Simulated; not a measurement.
Bi:
```
CELL_PARAMETERS angstrom
      2.29145     1.32297     4.05519
     -2.29145     1.32297     4.05519
      0.00000    -2.64594     4.05519
ATOMIC_POSITIONS crystal
  Bi 0.23366 0.23366 0.23366
  Bi 0.76634 0.76634 0.76634
```

Relaxed with PBE. Special points in fractions of this cell's reciprocal vectors: Γ (0.000, 0.000, 0.000); T (0.500, 0.500, 0.500); H2 (0.762, 0.238, 0.500); H0 (0.500, -0.238, 0.238); L (0.500, 0.000, 0.000); S0 (0.369, -0.369, 0.000); S2 (0.631, 0.000, 0.369); F (0.500, 0.000, 0.500).

Problem. List the band energies nearest the Fermi level at these points for the unnamed program at the PBE level (PAW).

Solution. In eV from the Fermi level; about four levels below and three above (degenerate sets whole), none deeper than 8.9 eV; points with the same levels are listed once.

```csv
k,below,above
Γ,-7.64 -1.48 -1.09 -1.09,2.42 2.86 2.86
T,-0.86 -0.52 -0.52,0.75 0.79 0.79
H2,-3.85 -3.75 -0.47,0.79 4.88 4.88
L,-1.38 -1.13 -0.30 -0.20,0.53 1.09 7.31
S0,-4.11 -2.37 -2.33,2.75 2.95 4.82
F,-4.42 -2.87 -2.68,2.43 4.68 5.27
```

Space group R-3m (A7 (α-As type)). The PBE relaxation kept the symmetry of its start. The Fermi level of a semimetal is unsure by some 0.05 eV on such meshes. Spin–orbit coupling is left out wherever it is not named.

Potentials: the earlier of the program's two PAW sets.
